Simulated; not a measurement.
An input:

Input:
```yaml
crystal:
  lattice:
    - [4.1970737609, 0.0, 0.0]
    - [-2.0985368805, 3.6347724985, 0.0]
    - [0.0, 0.0, 6.8311776401]
  atoms:
    - { symbol: Cd, position: [0.6666666667, 0.3333333333, 0.5002586217] }
    - { symbol: Cd, position: [0.3333333333, 0.6666666667, 0.0002586217] }
    - { symbol: S, position: [0.6666666667, 0.3333333333, 0.8767413783] }
    - { symbol: S, position: [0.3333333333, 0.6666666667, 0.3767413783] }
kpoints:
  mp_grid: { grid: [8, 8, 4] }
basis: { xc_grid: 2 }
hamiltonian:
  xc: pbe
  pseudopotentials: { kind: paw }
scf:
  occupations: { method: gaussian, width: 0.01 }
relax:
  f_tol: 0.01
  max_steps: 60
  cell: { stress_tol: 0.008 }
output: { eigenvalues: true }
```

How many symmetry operations and irreducible k-points will the run report?

12 operations, 30 of 256 k-points.

With a cutoff of 420 eV, how many plane waves at Γ?

1985.

It took about 21 core-seconds (a rough figure) on shared server cores.

Space group P6_3mc (wurtzite). The cell was relaxed with PBE under the symmetry of its start.

Potentials: the later of the program's two PAW sets.

The program is a plane-wave DFT code.
